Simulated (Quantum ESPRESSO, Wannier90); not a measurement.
# Tight-binding from DFT: BP (zinc blende)

```
CELL_PARAMETERS angstrom
      0.00000     2.26607     2.26607
      2.26607     0.00000     2.26607
      2.26607     2.26607     0.00000
ATOMIC_POSITIONS crystal
  B  0.00000 0.00000 0.00000
  P  0.75000 0.75000 0.75000
```

Structure: Materials Project mp-1479, symmetrised, not relaxed again. COD (Crystallography Open Database) has an entry of this formula and space group (matched by these alone). Method: PBEsol plane waves in Quantum ESPRESSO 7.5 (PseudoDojo norm-conserving files, 61 Ry, no spin polarisation, no spin-orbit coupling), Bloch states on a 6×6×6 mesh through Γ, Wannier90 4.0.1. Density: 12×12×12 mesh, cold smearing 0.01 Ry.

The lattice is scaled uniformly with fixed fractional positions, and at each scale an atom-like model (B sp, P sp; disentangled, num_iter = 0) is made. Listed is the largest hopping of each kind of orbital pair shown, with the distance of the two functions' centres at scale 1; the mesh was not varied.

```tsv
scale	gap (eV)	modulus of t, B1 s–P2 s at 1.96 Å (eV)	modulus of t, B1 py–P2 s at 1.96 Å (eV)	modulus of t, B1 px–P2 pz at 1.96 Å (eV)
0.970	0.996	2.831	2.329	1.908
0.985	1.064	2.713	2.245	1.849
1.000	1.126	2.597	2.161	1.801
1.015	1.186	2.486	2.077	1.748
1.030	1.240	2.378	1.997	1.700
```

Question: With |t| ∝ d^(−η), find η for each hopping from the ends of the series, and the volume deformation potential of the gap at scale 1.

Answer: 
- B1 s–P2 s at 1.96 Å: η = −ln(2.378/2.831)/ln(1.030/0.970) = 2.9
- B1 py–P2 s at 1.96 Å: η = −ln(1.997/2.329)/ln(1.030/0.970) = 2.6
- B1 px–P2 pz at 1.96 Å: η = −ln(1.700/1.908)/ln(1.030/0.970) = 1.9
Harrison's rules would take η = 2.0, 2.0, 2.0 for these pairs; they describe atomic orbitals, while these are orthogonalised and change shape with the volume.
Volume deformation potential of the gap: dE_g/d ln V = (1.186 − 1.064)/(3 ln(1.015/0.985)) = 1.4 eV.
